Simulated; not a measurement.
MoTe2:
```xyz
9
Lattice="6.2108 0.0000 0.0000 -3.1054 5.3787 0.0000 0.0000 0.0000 34.0000" Properties=species:S:1:pos:R:3 pbc="T T F"
Te    -2.0238     3.5053    15.0826
Te     1.0816     1.8734    15.0826
Te     4.0475     0.0000    15.0826
Mo     2.2175     3.8407    16.9015
Mo    -0.8879     1.5380    16.9015
Mo     1.7759     0.0000    16.9015
Te     0.0000     0.0000    18.9174
Te     0.0000     3.5858    18.5936
Te     3.1054     1.7929    18.5936
```
The layer is periodic in x and y and isolated along z.

Relaxed with PBE.

All from DFT-PBE with PAW potentials, unless another level is named. Give the electronic character.

metallic.

Give the gap with spin–orbit coupling.

none.

What about the work function?

4.51 from the upper, 4.35 eV from the lower vacuum level.

Space group P31m (trimerised 1T (√3×√3)-type). The layer was typed in or built on a layer type; whether it exists free-standing was not checked. The cell was relaxed with PBE under the symmetry of its start; its stability against distortions is not shown here. No spin polarisation was allowed. Scalar-relativistic: spin–orbit coupling is off unless named, which matters more the heavier the elements.

Potentials: the later of the program's two PAW sets.
